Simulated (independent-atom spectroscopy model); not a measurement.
## Electron backscattering and penetration of MoS₂

Material: MoS₂, density 5.06 g/cm³ (nominal value). Simulated by single-scattering Monte Carlo in a thick homogeneous target (6000 tracks per energy, so values carry statistical noise): Dirac partial-wave elastic cross sections of free atoms and continuous slowing down by the Joy-Luo formula, without straggling or secondary electrons. Tracks are followed down to 3 % of the beam energy or 100 eV, whichever is larger.

Input settings:

```yaml
task: "sem"
elements: ["Mo", "S"]
counts: [1, 2]
density: 5.06   # g/cm^3
beam_energy: [3, 15, 30]   # keV
tilt: 60   # deg
```

Beam tilt 60° from the normal.

```
beam (keV)  backscatter coefficient  mean exit energy / beam energy  depth holding 99 % of tracks (nm)  median deposition depth (nm)  radius holding 90 % of exits (nm)
         3                     0.48                            0.73                                 77                            18                                 49
        15                     0.50                            0.78                                990                           260                                630
        30                     0.50                            0.78                               3100                           850                               2000
```

Run: 1.4 s of CPU time on 1 thread of Intel(R) Xeon(R) Processor @ 2.60GHz (shared host), peak memory 0.87 GiB.
